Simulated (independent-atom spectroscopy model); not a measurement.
**Angle-resolved photoemission from 16 nm CoSi₂ on GaN**

Model calculation of the angle-resolved photoelectron peak ratio of a uniform film on a substrate, with effective attenuation lengths from TPP-2M inelastic mean free paths (nominal band gaps) corrected for elastic scattering by the single-scattering albedo, Dirac-Hartree-Slater cross sections, magic-angle geometry in the dipole approximation. Angles are from the surface normal. Film CoSi₂ (4.9 g/cm³) on GaN (6.15 g/cm³), photon energy 9251.7 eV, peaks Co 1s (film) and Ga 2s (substrate).

Attenuation lengths: 2.37 nm for the film peak in the film, 10.0 nm for the substrate peak in the film and 9.61 nm in the substrate.

The ratio is R = R∞·[1 − exp(−d/(L_f cos θ))]/exp(−d/(L_s cos θ)), with L_f and L_s the first two lengths and R∞ = 1.278 the ratio of the bulk signals, which holds the third.

| emission angle (°) | film/substrate ratio |
| --- | --- |
| 0 | 6.31 |
| 10 | 6.47 |
| 20 | 7.00 |
| 30 | 8.09 |
| 40 | 10.3 |
| 45 | 12.2 |
| 50 | 15.4 |
| 55 | 20.7 |
